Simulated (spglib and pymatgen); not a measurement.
Space group P2₁3 (No. 198); a = b = c = 4.3831 Å, α = β = γ = 90.00°

| atom | site | symmetry | x | y | z |
|---|---|---|---|---|---|
| Co | 4a | .3. | 0.1459 | 0.1459 | 0.1459 |
| Si | 4a | .3. | 0.8435 | 0.8435 | 0.8435 |

**Question.** Can this crystal be polar, piezoelectric or chiral, and how many independent tensor components has it?

**Answer.** 
```
Item                                                                                   Result
------------------------  -------------------------------------------------------------------
Point group                                                                                23
Centre of inversion                                                                        no
Chiral (Sohncke) group                                                                    yes
Spontaneous polarisation                                                            forbidden
Dielectric tensor                                       1 independent; non-zero ε11, ε22, ε33
Piezoelectric tensor                                    1 independent; non-zero d14, d25, d36
Elastic tensor            3 independent; non-zero C11, C12, C13, C22, C23, C33, C44, C55, C66
```

(Cartesian frame: a along x, b in the xy plane; Voigt indices.)

Coordinates from mp-7577 of the Materials Project (computed, not measured). Analysis: spglib and pymatgen, 0.01 Å.
